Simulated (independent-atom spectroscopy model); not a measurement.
**YbI₂: neutron scattering length density**

Material: YbI₂, density 5.261 g/cm³ (from a DFT-relaxed cell). Computed from tabulated neutron scattering lengths and cross sections; absorption goes as the wavelength, and magnetic scattering is left out.

Wavelength 2.36 Å.

- Scattering length density: 1.70 × 10⁻⁶ Å⁻²
- Critical q: 0.00926 Å⁻¹
- Absorption coefficient: 0.459 cm⁻¹
- Incoherent coefficient: 0.0343 cm⁻¹
- N × coherent cross section (no crystal structure): 0.196 cm⁻¹
- 1/e length, absorption and incoherent: 20.3 mm
- X-ray scattering length density at Cu Kα (rₑNΣf₁, Henke): 35.2 × 10⁻⁶ Å⁻²
